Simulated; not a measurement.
Cr₃GeN:
```xyz
5
Lattice="3.7731 0.0000 0.0000 0.0000 3.7731 0.0000 0.0000 0.0000 3.7731" Properties=species:S:1:pos:R:3 pbc="T T T"
Ge     0.0000     0.0000     0.0000
N      1.8865     1.8865     1.8865
Cr     0.0000     1.8865     1.8865
Cr     1.8865     1.8865     0.0000
Cr     1.8865     0.0000     1.8865
```

Relaxed with PBEsol. Special points in fractions of this cell's reciprocal vectors: Γ (0.000, 0.000, 0.000); X (0.000, 0.500, 0.000); M (0.500, 0.500, 0.000); R (0.500, 0.500, 0.500).

List the band energies nearest the Fermi level at these points for the unnamed program at the PBEsol with spin–orbit coupling level (PAW).

In eV from the Fermi level; about four levels below and three above (degenerate sets whole), none deeper than 8.9 eV; points with the same levels are listed once.

```json
[
 {"k": "Γ", "below": "-0.13 -0.13 -0.13 -0.13 -0.10 -0.10", "above": "0.16 0.16 0.41 0.41 0.41 0.41 0.41 0.41 0.41 0.41"},
 {"k": "X", "below": "-0.18 -0.18 -0.14 -0.14", "above": "0.21 0.21 0.67 0.67"},
 {"k": "M", "below": "-0.26 -0.26 -0.14 -0.14", "above": "0.37 0.37 0.39 0.39"},
 {"k": "R", "below": "-1.18 -1.18 -1.18 -1.18 -1.13 -1.13", "above": "0.38 0.38 0.38 0.38"}
]
```

Space group Pm-3m (anti-perovskite). A made-up cell: these elements were put on the sites of a structure type; neither database checked (COD, Materials Project) lists it. COD files the formula under space group No. 113. Its standing as an ambient phase is unchecked. The cell was relaxed with PBEsol under the symmetry of its start. At this level the phase is dynamically unstable (imaginary phonons). The workflow began spin-polarised and lost its moments.

Potentials: the earlier of the program's two PAW sets. The files were generated under PBE; for other functionals the program regenerates the frozen cores, and for LDA and PBEsol the local potential too.
